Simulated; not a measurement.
**CoGe2 and its competing phases**

Computed with DFT PBE, scalar-relativistic, plane waves, PAW. Settings: cutoff 420 eV, Γ-centred meshes spaced at most about 0.3 Å⁻¹, and about 0.25 Å⁻¹ or finer for metals (2π included), Gaussian smearing. Cells run with spin keep no moment; the others have no spin polarisation.

Formation energies are uncorrected and refer to the elements' standard structures at the same level.

These are static total energies at zero pressure.

The competitors are the elements and 6 reference phases of this chemical system (from databases or known types: Co2Ge, Co3Ge2, Co4Ge, CoGe, CoGe2, CoGe3), relaxed at the same level; other known phases may be missing.

The candidate was reached from: a relaxed cell, shaken at random and relaxed again.

```cif
data_structure
_symmetry_space_group_name_H-M 'P-3m1'
_symmetry_Int_Tables_number 164
_cell_length_a 3.0256
_cell_length_b 3.0256
_cell_length_c 5.6093
_cell_angle_alpha 90.000
_cell_angle_beta 90.000
_cell_angle_gamma 120.000
_cell_volume 44.47
loop_
_atom_site_label
_atom_site_type_symbol
_atom_site_symmetry_multiplicity
_atom_site_Wyckoff_symbol
_atom_site_fract_x
_atom_site_fract_y
_atom_site_fract_z
_atom_site_occupancy
Co1 Co 1 a 0.00000 0.00000 0.00000 1
Ge1 Ge 2 d 0.66667 0.33333 0.70135 1
```

Q: Where does it stand against these competitors?

A: Not the lowest form: another structure of the same formula lies lower. Its formation energy is 0.047 eV/atom. The lowest competing phase at this composition is this:

```tsv
phase	space group	source	share of atoms	ΔE_f (eV/atom)
CoGe2	Cmce (No. 64)	Materials Project	1.0000	-0.146
```

The candidate lies 193 meV/atom above this phase. The candidate matches no cell in the subsets of the Crystallography Open Database and the Materials Project at hand. It is metastable at best. Checks: no imaginary mode at Γ (other wave vectors untested). It has the cadmium iodide type.
